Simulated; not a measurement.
**Hg3C2S2, a known structure type with other elements, at an estimated volume**

```
CELL_PARAMETERS angstrom
-4.14211 4.14211 4.14211
4.14211 -4.14211 4.14211
4.14211 4.14211 -4.14211
ATOMIC_POSITIONS crystal
C 0.04400 0.04400 0.04400
C 0.50000 0.00000 0.45600
C 0.45600 0.50000 0.00000
C 0.00000 0.45600 0.50000
S 0.53600 0.53600 0.53600
S 0.50000 0.00000 0.96400
S 0.96400 0.50000 0.00000
S 0.00000 0.96400 0.50000
Hg 0.25000 0.54800 0.29800
Hg 0.75000 0.95200 0.20200
Hg 0.29800 0.25000 0.54800
Hg 0.20200 0.75000 0.95200
Hg 0.54800 0.29800 0.25000
Hg 0.95200 0.20200 0.75000
```

Method: r2SCAN, no spin polarisation; PAW, plane waves to 500 eV, 6×6×6 Γ-centred mesh, fermi-dirac occupations (width 0.1 eV), atoms fixed.

Is there a gap?

It is a metal, with about 15 states/eV a cell as the mean within 0.25 eV of the Fermi level, mostly C p (77 %).

What is the formation energy?

2.09 eV an atom against the elements' usual phases (free molecules for gases, crystals otherwise, with no correction for O₂ or N₂), so at this geometry it isn't bound against them. Relaxing would lower it.

Which atom feels the largest force, and which way?

The largest is on S5 (and as large on other atoms): 4.32 eV/Å, components (2.50, 2.50, 2.50). It makes 123° with the line to a nearest neighbour, Hg11 at 2.24 Å.

What does the stress say?

The pressure is 9.6 GPa (compression positive), so with the atoms held at these fractions the cell would first expand; the forces are large, so a full relaxation may end otherwise.

Origin: a known structure type with other elements, at an estimated volume, so it need not be a known compound. Caveats: many states at the Fermi level without spin polarisation, so a magnetic state may lie lower; the Fermi level lies in a narrow band between gaps, which spin or distortion may split; atoms or cell far from equilibrium.

Timing: the run behind this (14 atoms in its input) took 3.7 min on one thread (processor not recorded). The program was a development build.
